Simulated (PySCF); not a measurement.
A molecule has these computed properties:

```
Quantity                                                                                           Value
--------------------------------------------------------------------------------------------  ----------
orbital gap (ωB97X/def2-TZVP, PySCF; gas phase, geometry PBE-D3(BJ)/def2-SVP)                   11.22 eV
mean static polarisability (PBE/def2-TZVP, PySCF; gas phase, geometry PBE-D3(BJ)/def2-SVP)    83.6 bohr³
orbital gap (PBE/def2-TZVP, PySCF; gas phase, geometry PBE-D3(BJ)/def2-SVP)                      5.03 eV
mean static polarisability (ωB97X/def2-TZVP, PySCF; gas phase, geometry PBE-D3(BJ)/def2-SVP)  78.7 bohr³
dipole moment (PBE/def2-TZVP, PySCF; gas phase, geometry PBE-D3(BJ)/def2-SVP)                     3.93 D
dipole moment (ωB97X/def2-TZVP, PySCF; gas phase, geometry PBE-D3(BJ)/def2-SVP)                   4.11 D
highest occupied level (ωB97X/def2-TZVP, PySCF; gas phase, geometry PBE-D3(BJ)/def2-SVP)       -10.08 eV
highest occupied level (PBE/def2-TZVP, PySCF; gas phase, geometry PBE-D3(BJ)/def2-SVP)          -6.36 eV
```

**Question.** To which candidate do these values belong?
(A) C2H8ClInO (SMILES COC.[Cl][InH2])
(B) CH5N2S+ (SMILES NC([NH3+])=S)
(C) C4H6BFO (SMILES CB1CO/C1=C\F)
(D) C3H6BNO (SMILES CB(O)CC#N)

**Answer.** A, C2H8ClInO (SMILES COC.[Cl][InH2]). The others differ: C4H6BFO (SMILES CB1CO/C1=C\F) has orbital gap 2.86 eV (PBE/def2-TZVP, PySCF; gas phase, geometry B3LYP-D3(BJ)/def2-SVP) and dipole moment 2.80 D (PBE/def2-TZVP, PySCF; gas phase, geometry B3LYP-D3(BJ)/def2-SVP); C3H6BNO (SMILES CB(O)CC#N) has orbital gap 6.44 eV (PBE/def2-TZVP, PySCF; gas phase, geometry ωB97X-D3(BJ)/def2-SVP) and highest occupied level -7.57 eV (PBE/def2-TZVP, PySCF; gas phase, geometry ωB97X-D3(BJ)/def2-SVP); CH5N2S+ (SMILES NC([NH3+])=S) has highest occupied level -10.69 eV (PBE/def2-TZVP, PySCF; gas phase, geometry B3LYP-D3(BJ)/def2-SVP) and orbital gap 3.31 eV (PBE/def2-TZVP, PySCF; gas phase, geometry B3LYP-D3(BJ)/def2-SVP).
